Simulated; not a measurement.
Relaxed-ion elastic tensor of Sn2Au (cubic Laves (MgCu2 type), space group No. 227) in GPa (Voigt order), DFT-PBEsol with PAW potentials; density 9.59 g/cm³, 25.08 Å³ per atom.

```json
[
 {"": "1", "1": "51.4", "2": "63.1", "3": "63.1", "4": "0.0", "5": "0.0", "6": "0.0"},
 {"": "2", "1": "63.1", "2": "51.4", "3": "63.1", "4": "0.0", "5": "0.0", "6": "0.0"},
 {"": "3", "1": "63.1", "2": "63.1", "3": "51.4", "4": "0.0", "5": "0.0", "6": "0.0"},
 {"": "4", "1": "0.0", "2": "0.0", "3": "0.0", "4": "9.0", "5": "0.0", "6": "0.0"},
 {"": "5", "1": "0.0", "2": "0.0", "3": "0.0", "4": "0.0", "5": "9.0", "6": "0.0"},
 {"": "6", "1": "0.0", "2": "0.0", "3": "0.0", "4": "0.0", "5": "0.0", "6": "9.0"}
]
```

### Question
Is the crystal mechanically stable?

### Answer
No: the smallest eigenvalue of C is -11.7 GPa.

Space group Fd-3m (cubic Laves (MgCu2 type)). A made-up cell: these elements were put on the sites of a structure type; neither database checked (COD, Materials Project) lists it. COD files the formula under space group No. 61. Whether it is the stable phase at ambient conditions was not checked. The PBEsol relaxation kept the symmetry of its start. At this level the phase is dynamically unstable (imaginary phonons). As this level gives no gap, shear constants depend on the k-mesh and smearing (Fermi–Dirac, 0.1 eV here). Scalar-relativistic: spin–orbit coupling is off unless named, which matters more the heavier the elements.

Potentials: the earlier of the program's two PAW sets. The files were generated under PBE; for other functionals the program regenerates the frozen cores, and for LDA and PBEsol the local potential too.
